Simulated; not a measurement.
Input:

Input:
```yaml
crystal:
  lattice:
    - [3.352539449, 0.0, 0.0]
    - [-1.6762697245, 2.90338433, 0.0]
    - [0.0, 0.0, 5.4585633983]
  atoms:
    - { symbol: Zr, position: [0.0, 0.0, 0.7656673506] }
    - { symbol: Zr, position: [0.3333333333, 0.6666666667, 0.2345621171] }
    - { symbol: H, position: [0.0, 0.0, 0.3881366291] }
    - { symbol: C, position: [0.6666666667, 0.3333333333, 0.9956339032] }
kpoints:
  mp_grid: { grid: [14, 14, 8] }
  band_path:
    path:
      - [[0.0, 0.0, 0.0], [0.5, 0.0, 0.0], [0.3333333333, 0.3333333333, 0.0], [0.0, 0.0, 0.0], [0.0, 0.0, 0.5], [0.5, 0.0, 0.5], [0.3333333333, 0.3333333333, 0.5], [0.0, 0.0, 0.5]]  # Γ-M-K-Γ-A-L-H-A
      - [[0.5, 0.0, 0.5], [0.5, 0.0, 0.0]]  # L-M
      - [[0.3333333333, 0.3333333333, 0.5], [0.3333333333, 0.3333333333, 0.0]]  # H-K
    npoints: 12
hamiltonian:
  xc: r2scan
  pseudopotentials: { kind: paw }
scf:
  n_extra_bands: 8
  convergence: { dr2_threshold: 0.0000000001 }
  occupations: { method: gaussian, width: 0.05 }
checkpoint: { write: metal.run }
output:
  forces: true
  stress: true
  eigenvalues: true
  cutoff_correction: 700 eV
  dos:
    e_range: [-15.0, 12.0]
    de: 0.05
    nscf_kmesh: { grid: [21, 21, 12] }
    projected: { site_lists: { cell: [C, H, Zr] } }
```

Output (shortened):

```
Pseudopotential: Zr, paw, valence charge 12
Pseudopotential: H, paw, valence charge 1
Pseudopotential: C, paw, valence charge 4
Functional definition: r2SCAN
Crystal: 4 atoms, lattice volume = 53.132 Å³
Basis set: ecut = 500 eV, 1327 PW (Γ), exchange–correlation on 100×100×160 points (64 copies of the dense FFT grid, shifted against one another)
Bands: 23, of which v1, the nominal top of the filled ones, is band 15 counted from 1 (14 counted from 0)
Symmetry: 6 space group operations
Space group: P3m1 (ITA 156), of the structure as read, at distance tolerance 3.8e-5 Å
k-points: 168 of 1568 (time reversal used)
SCF iter   1: F=—  HF=-8660.879177 eV  |F-HF|=—  |Δ(HF+E_count)|=         —  Δρ=1.03e-2  dr2=7.68e-2  dr2_τ=1.35e-1  ethr=1.77e-3  ⟨swp⟩=5.7  Hψ=17382  notcnv=0  defer=118
preconditioner: auto → Kerker (q_TF=auto, 2.466 Å⁻¹)
SCF iter   2: F=—  HF=-8660.947195 eV  |F-HF|=—  |Δ(HF+E_count)|=   6.80e-2  Δρ=6.59e-3  dr2=3.14e-2  dr2_τ=8.20e-4  ethr=2.65e-4  ⟨swp⟩=2.0  Hψ=7330  notcnv=0  defer=398
SCF iter   3: F=—  HF=-8660.942602 eV  |F-HF|=—  |Δ(HF+E_count)|=   4.59e-3  Δρ=1.65e-3  dr2=3.53e-3  dr2_τ=1.30e-4  ethr=1.08e-4  ⟨swp⟩=2.7  Hψ=6508  notcnv=0  defer=398
SCF iter   4: F=—  HF=-8660.942567 eV  |F-HF|=—  |Δ(HF+E_count)|=   3.43e-5  Δρ=8.76e-4  dr2=7.17e-4  dr2_τ=7.59e-5  ethr=1.22e-5  ⟨swp⟩=2.0  Hψ=4522  notcnv=0  defer=398
SCF iter   5: F=—  HF=-8660.942506 eV  |F-HF|=—  |Δ(HF+E_count)|=   6.10e-5  Δρ=1.81e-4  dr2=6.13e-5  dr2_τ=3.14e-6  ethr=2.47e-6  ⟨swp⟩=2.0  Hψ=4612  notcnv=0  defer=398
SCF iter   6: F=—  HF=-8660.942505 eV  |F-HF|=—  |Δ(HF+E_count)|=   1.62e-6  Δρ=5.89e-5  dr2=3.91e-6  dr2_τ=8.99e-8  ethr=2.11e-7  ⟨swp⟩=2.0  Hψ=4729  notcnv=0  defer=398
SCF iter   7: F=—  HF=-8660.942503 eV  |F-HF|=—  |Δ(HF+E_count)|=   1.22e-6  Δρ=1.39e-5  dr2=1.95e-7  dr2_τ=1.43e-8  ethr=1.35e-8  ⟨swp⟩=2.0  Hψ=4658  notcnv=0  defer=398
SCF iter   8: F=—  HF=-8660.942504 eV  |F-HF|=—  |Δ(HF+E_count)|=   1.11e-7  Δρ=5.84e-6  dr2=2.46e-8  dr2_τ=1.59e-9  ethr=6.74e-10  ⟨swp⟩=2.4  Hψ=5298  notcnv=0  defer=398
SCF iter  10: F=-8660.942504 eV  HF=-8660.942504 eV  |F-HF|=1.64e-11  |Δ(HF+E_count)|=  4.62e-10  Δρ=2.53e-7  dr2=4.11e-11  dr2_τ=1.45e-12  ethr=1.00e-12  ⟨swp⟩=8.0  Hψ=17614  notcnv=0
SCF 1 converged in 10 iterations: F = -8660.942504 eV  dr2 = 4.11e-11
NSCF: frozen V_eff on 111 k-points
NSCF: frozen V_eff on 521 k-points
SCF converged after 10 iterations
Free energy (F): -8660.942504 eV
Harris-Foulkes:  -8660.942504 eV  (|F-HF|=1.64e-11)
Internal energy: -8660.939396 eV  (E = F + TS)
E sigma→0 (E₀):  -8660.940950 eV
Entropy (-TS):   -0.003107 eV (-0.777 meV/atom)
Estimated correction to a cutoff of 700 eV: -0.008072 eV
Fermi energy:    13.441729 eV
--- Per-component energies (eV) ---
  E_band       = -193.203012
  E_kinetic    = 768.872047
  E_local      = -1369.420394  (includes V_loc(G=0)·N_el)
  E_nonlocal   = 183.604630
  E_hartree    = 432.415204
  E_xc         = -369.951839
  E_vxc        = -502.587140  (∫ρ·V_xc dr)
  E_paw        = -6041.837469  (= ΣΔE_a)
  E_vpaw       = -167.160530  (= ΣTr[D̂ρ^β])
  E_aug_tail   = -0.000425  (compensation charges beyond the density's cutoff)
  E_vtau       = 28.658371  (kinetic-family band-sum trace: ∫τ·v_τ [+ j·A + Jᵃ·Aᵃ] dr)
  E_ewald      = -2264.266893
  E_core_change = -0.354257  (= ΣΔE_core)
  E_smearing   = -0.003107  (= −TS)
  E_closure    = 0.000000  (closes the sum)
  Σ components = -8660.942504   (vs F -8660.942504, Δ=0.00e0)
  [band-id]    e_kinetic+e_local+e_nonlocal+2·e_hartree+e_vxc+e_vpaw+e_augmentation_tail+e_vtau = -193.203033   (vs E_band -193.203012, Δ=-2.09e-5)
--- Forces (eV/Å), atoms counted from 1 ---
  atom   1  Zr     0.00000000     0.00000000    -0.00035024
  atom   2  Zr     0.00000000     0.00000000    -0.00013299
  atom   3  H      0.00000000     0.00000000     0.00041631
  atom   4  C      0.00000000     0.00000000     0.00007758
  max |Σ_I F_I| component: 1.07e-5 eV/Å
--- Stress (GPa, compression-positive) ---
        0.000716       0.000000       0.000000
        0.000000       0.000716       0.000000
        0.000000       0.000000       0.013730
  P = ⅓ Tr σ = 0.0051 GPa (0.051 kbar)
--- Band table (eV; the first three rows and the last of 168) ---
  k-point 0: bands = ["-36.7550", "-36.5952", "-14.5336", "-13.8608", "-13.8608", "-13.7037", "-13.6814", "-13.6814", "2.1682", "7.0778", "9.5367", "10.9427", "10.9427", "14.5750", "14.9956", "14.9956", "15.6625", "15.6625", "15.9061", "16.9366", "16.9366", "19.9996", "21.0155"]
  k-point 1: bands = ["-36.7529", "-36.5974", "-14.5080", "-13.8594", "-13.8594", "-13.7332", "-13.6829", "-13.6829", "2.2145", "6.9778", "9.6461", "10.9227", "10.9227", "14.2369", "14.9111", "14.9111", "15.7816", "15.7816", "16.2569", "17.0722", "17.0722", "19.3621", "21.2074"]
  k-point 2: bands = ["-36.7475", "-36.6030", "-14.4364", "-13.8559", "-13.8559", "-13.8141", "-13.6865", "-13.6865", "2.3315", "6.7463", "9.9146", "10.8761", "10.8761", "13.6617", "14.7327", "14.7327", "16.1203", "16.1203", "16.8307", "17.3554", "17.3554", "18.6695", "20.5888"]
  k-point 167: bands = ["-36.6620", "-36.5474", "-14.4259", "-14.3043", "-14.2621", "-14.0701", "-13.8355", "-13.8045", "3.2471", "7.9230", "9.7010", "10.1359", "10.8246", "13.2469", "13.5568", "15.0529", "15.8930", "16.4567", "18.7377", "19.0165", "20.3173", …
```

Cost: about 3 core-minutes (a rough figure) on shared cores.

The first step of the workflow began from a Materials Project structure, measured or hypothetical; the Crystallography Open Database copy checked does not list it. Whether it is the stable phase at ambient conditions was not checked. The r²SCAN relaxation kept the symmetry of its start; its stability against distortions is not shown here. The run is not spin-polarised. Spin–orbit coupling is left out wherever it is not named.

Potentials: the later of the program's two PAW sets.

The program is a plane-wave DFT code.
